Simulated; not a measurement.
Ag:
```
CELL_PARAMETERS angstrom
      5.26371     0.00000     0.00000
     -2.63185     4.55850     0.00000
      0.00000     0.00000     5.13853
ATOMIC_POSITIONS crystal
  Ag 0.00000 0.00000 0.25297
  Ag 0.00000 0.00000 0.74703
  Ag 0.33333 0.66667 0.50000
  Ag 0.66667 0.33333 0.50000
  Ag 0.00000 0.50000 0.00000
  Ag 0.50000 0.00000 0.00000
  Ag 0.50000 0.50000 0.00000
```

Relaxed with PBEsol. Special points in fractions of this cell's reciprocal vectors: Γ (0.000, 0.000, 0.000); M (0.500, 0.000, 0.000); K (0.333, 0.333, 0.000); A (0.000, 0.000, 0.500); L (0.500, 0.000, 0.500); H (0.333, 0.333, 0.500).

List the band energies nearest the Fermi level at these points for PBEsol in a plane-wave PAW code.

In eV from the Fermi level; about four levels below and three above (degenerate sets whole), none deeper than 8.9 eV; points with the same levels are listed once.

| k | below | above |
|---|---|---|
| Γ | -2.95 -2.95 -2.86 -2.86 -2.25 | 0.15 0.84 0.97 0.97 |
| M | -3.11 -3.08 -2.96 -2.54 | 0.02 0.66 1.33 |
| K | -3.01 -3.01 -2.80 -2.53 | 1.41 2.68 2.68 |
| A | -3.00 -3.00 -2.76 -2.76 -2.25 | 0.72 2.40 2.40 |
| L | -2.46 -2.45 -2.04 -1.96 | 0.83 1.29 2.52 |
| H | -1.77 -1.77 -1.77 -1.63 -1.30 -1.30 | 5.93 6.27 6.27 |

Space group P6/mmm. The start of the workflow was typed in or built on a structure type; neither database checked (COD, Materials Project) lists it. It is not the phase usual at ambient conditions (space group No. 225). The cell was relaxed with PBEsol under the symmetry of its start. At this level the phase is mechanically unstable. The run is not spin-polarised. Scalar-relativistic: spin–orbit coupling is off unless named, which matters more the heavier the elements.

Potentials: the earlier of the program's two PAW sets. The files were generated under PBE; for other functionals the program regenerates the frozen cores, and for LDA and PBEsol the local potential too.
